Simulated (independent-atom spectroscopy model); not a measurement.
# SrH₂Br₂O: core-loss edges

Material: SrH₂Br₂O, density 3.752 g/cm³ (from a DFT-relaxed cell). Calculated core-loss signals from Born partial cross sections, each subshell integrated from its own tabulated edge; fine structure, white lines and giant resonances are missing. Listed are K, p, d and f edges from 35 to 3200 eV; where a pair is split by more than 0.35 of the window only the lower edge is given, and overlap of windows is ignored.

Input settings:

```yaml
task: "eels"
elements: ["Sr", "H", "Br", "O"]
counts: [1, 2, 2, 1]
density: 3.752   # g/cm^3
beam_energy: 300   # keV
collection_angle: 10   # mrad
window: 100   # eV
```

Conditions: 300 keV beam, collection semi-angle 10 mrad, window 100 eV.

| edge (eV) | assignment | relative intensity | cross section (b) |
| --- | --- | --- | --- |
| 69 | Br M4,5 | 100.0 | 90300 |
| 134 | Sr M4,5 | 26.5 | 47900 |
| 182 | Br M2,3 | 7.6 | 6840 |
| 270 | Sr M2,3 | 2.6 | 4630 |
| 532 | O K | 0.71 | 1290 |
| 1550 | Br L3 | 0.25 | 222 |
| 1940 | Sr L3 | 0.067 | 121 |

No peak is listed for H: its lines are not excited, lie outside the range or fall under the cut.
